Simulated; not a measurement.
Phonons of NaNbO3 (cubic perovskite) at Γ, X = (0.5, 0.0, 0.0), M = (0.5, 0.5, 0.0), R = (0.5, 0.5, 0.5).

NaNbO₃ (cubic perovskite)

```xyz
5
Lattice="3.9443 0.0000 0.0000 0.0000 3.9443 0.0000 0.0000 0.0000 3.9443" Properties=species:S:1:pos:R:3 pbc="T T T"
Na     0.0000     0.0000     0.0000
Nb     1.9721     1.9721     1.9721
O      0.0000     1.9721     1.9721
O      1.9721     1.9721     0.0000
O      1.9721     0.0000     1.9721
```

The numbers are results of PBEsol (plane waves to 420 eV, PAW, scalar-relativistic), not measurements. DFPT wavenumbers on a 6×6×6 k mesh, in cm⁻¹; i marks imaginary ones, q is in fractions of the reciprocal vectors of the cell shown, and the three acoustic modes at Γ are left out. The non-analytic (LO-TO) term is not included, so polar modes at Γ have their transverse values. The program warned that its band solver left a few bands short of their tolerance. NaNbO3 is run without spin polarisation. NaNbO3 was relaxed with its symmetry unable to fall. This is a high-temperature form of NaNbO3.

```tsv
q	wavenumbers (cm⁻¹)
Γ	184i (×3), 113 (×3), 158 (×3), 532 (×3)
X = (0.5, 0.0, 0.0)	115i (×2), 79 (×2), 92 (×2), 147, 193, 232, 287 (×2), 439, 507 (×2), 862
M = (0.5, 0.5, 0.0)	120i, 64i, 86 (×2), 96, 218 (×2), 282 (×2), 405 (×2), 408, 476, 550, 901
R = (0.5, 0.5, 0.5)	123i (×3), 108 (×3), 362 (×3), 402 (×3), 500 (×2), 934
```

The structure is unstable at this level: the lowest mode is 184i cm⁻¹ at Γ.

Highest mode: 934 cm⁻¹ at R = (0.5, 0.5, 0.5).
